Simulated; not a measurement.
C in space group P4_32_12 (No. 96; C on 4a, C on 8b) under volume change, plane-wave PAW r²SCAN, shape and atoms relaxed at each volume.

```json
[
 {"V (Å³/atom)": "5.105", "E − E(relaxed) (meV/atom)": "67.4", "P (GPa)": "46.10", "gap on the k-mesh (eV)": "5.51"},
 {"V (Å³/atom)": "5.273", "E − E(relaxed) (meV/atom)": "28.5", "P (GPa)": "28.46", "gap on the k-mesh (eV)": "5.47"},
 {"V (Å³/atom)": "5.441", "E − E(relaxed) (meV/atom)": "6.8", "P (GPa)": "13.20", "gap on the k-mesh (eV)": "5.43"},
 {"V (Å³/atom)": "5.610", "E − E(relaxed) (meV/atom)": "0.0", "P (GPa)": "0.00", "gap on the k-mesh (eV)": "5.38"},
 {"V (Å³/atom)": "5.778", "E − E(relaxed) (meV/atom)": "6.1", "P (GPa)": "-11.42", "gap on the k-mesh (eV)": "5.25"},
 {"V (Å³/atom)": "5.946", "E − E(relaxed) (meV/atom)": "23.5", "P (GPa)": "-21.30", "gap on the k-mesh (eV)": "5.12"},
 {"V (Å³/atom)": "6.115", "E − E(relaxed) (meV/atom)": "50.4", "P (GPa)": "-29.81", "gap on the k-mesh (eV)": "5.00"}
]
```

What does a third-order Birch–Murnaghan fit give for V₀, B₀ and B′?

V₀ = 5.61 Å³/atom, B₀ = 408 GPa, B′ = 3.8.

How does the gap respond to pressure near equilibrium?

It widens under pressure, but not at one rate. From 5.778 to 5.610 Å³/atom the gap on this mesh rises from 5.25 to 5.38 eV, and over the next equal step, to 5.441 Å³/atom, only to 5.43 eV. The slope changes close to equilibrium, so a single pressure coefficient taken across that point would describe neither side.

The start of the workflow was typed in or built on a structure type; neither database checked (COD, Materials Project) lists it. It is not the phase usual at ambient conditions (space group No. 194, 227). The r²SCAN relaxation kept the symmetry of its start; whether a distortion lowers the energy is not shown.

Potentials: the earlier of the program's two PAW sets. The files were generated under PBE; for other functionals the program regenerates the frozen cores, and for LDA and PBEsol the local potential too.
